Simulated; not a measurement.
Ga in space group P2_1/m (No. 11; Ga on 2e) at seven volumes, DFT-r²SCAN with PAW potentials, shape and atoms relaxed at each. One row is withheld.

```json
[
 {"V (Å³/atom)": "16.514", "P (GPa)": "7.33"},
 {"V (Å³/atom)": "17.058", "P (GPa)": "?"},
 {"V (Å³/atom)": "17.603", "P (GPa)": "1.97"},
 {"V (Å³/atom)": "18.147", "P (GPa)": "0.00"},
 {"V (Å³/atom)": "18.692", "P (GPa)": "-1.69"},
 {"V (Å³/atom)": "19.236", "P (GPa)": "-3.09"},
 {"V (Å³/atom)": "19.781", "P (GPa)": "-4.25"}
]
```

Q: Fit the shown pressures and predict the withheld one.

A: P = (3/2)B₀(x^(7/2) − x^(5/2))[1 + (3/4)(B′ − 4)(x − 1)] with x = (V₀/V)^(2/3). Least squares on the six rows gives V₀ = 18.141 Å³/atom, B₀ = 61.2 GPa, B′ = 5.13. At V = 17.058, x = 1.0419 and P = 4.41 GPa. The run itself gave 4.42 GPa.

The first step of the workflow began from a Materials Project structure, measured or hypothetical; the Crystallography Open Database files this formula in space group No. 63, but the cells were not matched. It is not the phase usual at ambient conditions (space group No. 64). The cell lies within 0.08 Å of space group Cmcm, so the lower symmetry may be a remainder of the relaxation. Symmetry was held in the r²SCAN relaxation; of distortions, only those at the zone centre were tested.

Potentials: the later of the program's two PAW sets.
